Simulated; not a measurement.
**Work and stress of cleavage in Al₄C₃**

Method: DFT PBE, scalar-relativistic, plane waves, PAW. Settings: plane waves to 420 eV, k-mesh 9×9×2 (Γ-centred), Gaussian smearing 0.05 eV. No spin polarisation. Energies are free energies at this smearing, counted from the undisturbed cell; pressure is positive in compression.

The undisturbed cell (relaxed at this level; it needn't be the usual structure):

```
Al C
1.0
    -1.67736   -2.90527    0.00000
     1.67736   -2.90527    0.00000
     0.00000    1.93685   16.74865
Al C
8 6
Direct
  0.35305 0.35305 0.94249
  0.85305 0.85305 0.44249
  0.06473 0.06473 0.07754
  0.56473 0.56473 0.57754
  0.14652 0.14652 0.32292
  0.64652 0.64652 0.82292
  0.43484 0.43484 0.18787
  0.93484 0.93484 0.68787
  0.39141 0.39141 0.05757
  0.89141 0.89141 0.55757
  0.10816 0.10816 0.20784
  0.60816 0.60816 0.70784
  0.49979 0.49979 0.38271
  0.99979 0.99979 0.88271
```

The cut lies on the cell's a–b face, a (0 0 1) plane (indices in the standard cell, whose axes needn't be the Cartesian ones shown) of area 9.75 Å², between layers 1.93 Å apart. Vector c is lengthened by d along the normal with the atoms' Cartesian places fixed: one unrelaxed cut a cell. The traction is positive where the two halves pull on each other.

```csv
d (Å),energy (J/m²),traction (GPa)
-0.30,1.75,-146.2
-0.15,0.34,-51.2
0.00,0.00,0.0
0.25,0.54,35.8
0.50,1.56,43.5
0.75,2.62,40.0
1.00,3.54,33.1
1.50,4.85,20.1
2.00,5.62,11.4
3.00,6.28,3.1
4.50,6.45,0.2
6.00,6.47,0.1
```

Q: What are the work of separation and the cleavage stress, and do they fit the universal binding curve?

A: The energy levels off near W ≈ 6.47 J/m² (the traction is down to 0.1 GPa), the energy of the two unrelaxed faces, 3.23 J/m² each on average. The largest sampled traction is 43.5 GPa at d = 0.50 Å, and a parabola through it and its two neighbours peaks at σ_max ≈ 43.7 GPa, d ≈ 0.55 Å. The curve E = W[1 − (1 + d/ℓ)exp(−d/ℓ)] peaks in traction at d = ℓ with σ_max = W/(eℓ); with 1 J/m² per Å = 10 GPa this W and σ_max give ℓ = 0.54 Å. A parabola through that curve at the same three d peaks at 0.58 Å, against 0.55 Å here, a fair fit. The cut parts unlike faces (Al and C); in an ionic crystal that makes them polar, and the energy then depends on the thickness of the slab. The opened faces are metallic here, and spin polarisation, left out, could lower W. Real crystals break at far lower stress, because cracks concentrate it, and on the plane of lowest W, which needn't be this one.

The cut is rigid; relaxing the faces lowers these energies and usually the stresses.

The gap closes along the scan, which can put kinks into the curve.

Cost: 12 runs of about 3.9 core-minutes in all, on Intel Xeon Platinum 8581C (Emerald Rapids) (shared hosts).